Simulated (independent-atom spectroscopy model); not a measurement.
Simulated: specular X-ray reflectivity by Parratt recursion with Névot-Croce roughness and Henke factors; no beam divergence or background; θ is the grazing angle of incidence, not 2θ. Photon energy 17479.3 eV (λ = 0.7093 Å).

**Question.** A film of In lies on GaAs (density 5.32 g/cm³, roughness 0.15 nm). What thickness, density and surface roughness give this curve?

(θ (°), log₁₀ R): (0.090, -0.02), (0.130, -0.04), (0.170, -0.46), (0.210, -1.19), (0.250, -1.96), (0.290, -2.09), (0.330, -2.17), (0.370, -2.46), (0.410, -2.90), (0.450, -3.08), (0.490, -3.01), (0.530, -3.09), (0.570, -3.35), (0.610, -3.69), (0.650, -3.73), (0.690, -3.63), (0.730, -3.70), (0.770, -3.94), (0.810, -4.24), (0.850, -4.22), (0.890, -4.11), (0.930, -4.17), (0.970, -4.40), (1.010, -4.67), (1.050, -4.62), (1.090, -4.50), (1.130, -4.55), (1.170, -4.78), (1.210, -5.04), (1.250, -4.97), (1.290, -4.85), (1.330, -4.89), (1.370, -5.12), (1.410, -5.36), (1.450, -5.29), (1.490, -5.16), (1.530, -5.20), (1.570, -5.42), (1.610, -5.66), (1.650, -5.58)

**Answer.** The curve was made with thickness 10.1 nm, density 7.02 g/cm³ and roughness 0.16 nm. In a fit the fringe spacing fixes the thickness, the fringe contrast, and the critical angle where the film's is the higher one, the density, and the decay at high angle the roughness. Three successive clear minima on this grid, from 1.21° to 1.61°, give λ/(2Δsin θ) ≈ 10 nm without a refraction correction.
